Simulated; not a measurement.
# Property card for two-dimensional Cr$_{2}$C

Cr2C:
```xyz
3
Lattice="3.1014 0.0000 0.0000 -1.5507 2.6859 0.0000 0.0000 0.0000 31.0000" Properties=species:S:1:pos:R:3 pbc="T T F"
Cr     1.5507     0.8953    14.4253
C      0.0000     0.0000    15.5000
Cr     0.0000     1.7906    16.5747
```
The run is spin-polarised; directions of the spins, atom by atom: ↑ ↓ ↑.
The layer is periodic in x and y and isolated along z.

Method: r²SCAN+D4 (plane waves, PAW). Lattice and atoms are relaxed at this level; other levels are named.

### Structure

| Item | Result |
|---|---|
| In-plane lattice | a = 3.101 Å |
| Distance between the outermost nuclei | 2.15 Å |

### Electronic structure

| Property | Result |
|---|---|
| Electronic character | metallic |
| Work function | 3.80 eV |

### Magnetism

| Item | Value |
|---|---|
| Magnetic order | ferromagnetic (Cr moments parallel, a small opposite moment on C) |
| Net moment | 2.65 μB per atom |

Space group P-3m1 (1T M2X-type). The layer was typed in or built on a layer type; whether it exists free-standing was not checked. Symmetry was held in the r²SCAN+D4 relaxation; whether a distortion lowers the energy is not shown. The final state is ferromagnetic, the lowest of five collinear starts compared on coarser meshes (three of them fell to this same state), not a proven ground state. The program gave a warning on the electronic state, which may not be the lowest. For itinerant 3d metals, meta-GGAs of the SCAN family and hybrids are commonly reported to give too large moments.

Potentials: the later of the program's two PAW sets.
